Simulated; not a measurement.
GaSe:
Space group P6₃mc (No. 186); a = 3.713 Å, b = 3.713 Å, c = 31.382 Å, α = 90.00°, β = 90.00°, γ = 120.00°

| atom | site | symmetry | x | y | z |
|---|---|---|---|---|---|
| Ga | 2b | 3m. | 0.3333 | 0.6667 | 0.2123 |
| Ga | 2a | 3m. | 0.0000 | 0.0000 | 0.0396 |
| Ga | 2b | 3m. | 0.3333 | 0.6667 | 0.2889 |
| Ga | 2a | 3m. | 0.0000 | 0.0000 | 0.4630 |
| Se | 2a | 3m. | 0.0000 | 0.0000 | 0.1753 |
| Se | 2b | 3m. | 0.3333 | 0.6667 | 0.4260 |
| Se | 2b | 3m. | 0.6667 | 0.3333 | 0.0766 |
| Se | 2a | 3m. | 0.0000 | 0.0000 | 0.3259 |

Relaxed with LDA. 

Problem. HSE06 on this cell (PAW) gives a gap of 1.82 eV. What does LDA give?

Solution. 0.82 eV.

Cost on shared cores: the LDA run (SCF on a 9×9×1 mesh, then bands and DOS) very roughly 20 core-minutes, the HSE06 run (SCF on 5×5×1, then a few points) around 13 core-minutes (rough); the tasks are unlike.

Space group P6_3mc. The first step of the workflow began from a Materials Project structure, measured or hypothetical; the Crystallography Open Database files this formula in space group No. 186, but the cells were not matched. It is not the phase usual at ambient conditions (space group No. 194). The LDA relaxation kept the symmetry of its start; its stability against distortions is not shown here. A crystal of weakly bound layers computed without a dispersion correction: the cell and the soft elastic constants depend strongly on that. Spin–orbit coupling is left out wherever it is not named.

Potentials: the later of the program's two PAW sets.

The program is a plane-wave DFT code.
